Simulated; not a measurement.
TaP:
```yaml
crystal:
  lattice:
    - [-1.65506, 1.65506, 5.63832]
    - [1.65506, -1.65506, 5.63832]
    - [1.65506, 1.65506, -5.63832]
  atoms:
    - { symbol: Ta, position: [0.99937, 0.49937, 0.50000] }
    - { symbol: Ta, position: [0.24937, 0.24937, 0.00000] }
    - { symbol: P, position: [0.41663, 0.91663, 0.50000] }
    - { symbol: P, position: [0.66663, 0.66663, 0.00000] }
```

Relaxed with PBEsol.

Task: Decompose the optical modes at the zone centre into irreducible representations, and say which are infrared and Raman allowed.

Result: Point group 4mm: Γ_opt = A1 + 2B1 + 3E. Infrared: A1, E. Raman: A1, B1, E.

Task: Assign frequencies (DFPT, PBEsol (plane waves, PAW)).

Result: E 145, B1 188, E 334, A1 371, E 381, B1 410 cm⁻¹.

Subscripts of B labels follow the axes of the standard setting.

Space group I4_1md. The workflow started from a Materials Project entry (that database holds measured and hypothetical structures alike); the Crystallography Open Database copy checked does not list it. COD files the formula under space group No. 141, so this cell is another polymorph or a model. Its standing as an ambient phase is unchecked. The PBEsol relaxation kept the symmetry of its start; of distortions, only those at the zone centre were tested. The run is not spin-polarised. A small band overlap can be real or an error of a semilocal functional. As this level gives no gap, phonon frequencies hold no LO–TO term and depend on the k-mesh and smearing (Fermi–Dirac, 0.1 eV here). Scalar-relativistic: spin–orbit coupling is off unless named, which matters more the heavier the elements.

Potentials: the earlier of the program's two PAW sets. The files were generated under PBE; for other functionals the program regenerates the frozen cores, and for LDA and PBEsol the local potential too.
